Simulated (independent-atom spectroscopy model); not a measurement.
**Mn₇F₁₆: X-ray fluorescence**

Material: Mn₇F₁₆, density 3.702 g/cm³ (from a DFT-relaxed cell). Calculated with the Sherman equation for a thick sample under monochromatic light: primary fluorescence only, ideal detector. Only a fixed set of main lines is modelled (Kα, Kβ; from Sc Lℓ, Lη, Lα, Lβ1-4,6,15, Lγ1-3; from Gd Mα and Mβ, which are rough), and Siegbahn partners within 80 eV are merged at their weighted mean. Lines under 1 keV or 0.3 % are left out.

Conditions: 20.216 keV photons, incidence 90°, take-off 30° from the surface.

| energy (keV) | assignment | relative intensity | depth (μm) |
| --- | --- | --- | --- |
| 5.895 | Mn Kα1,2 | 100.0 | 20 |
| 6.490 | Mn Kβ1,3 | 17.1 | 26 |

The depth is the 1/e sampling depth of each line in this geometry.

No peak is listed for F: its lines are not excited, lie outside the range or fall under the cut.
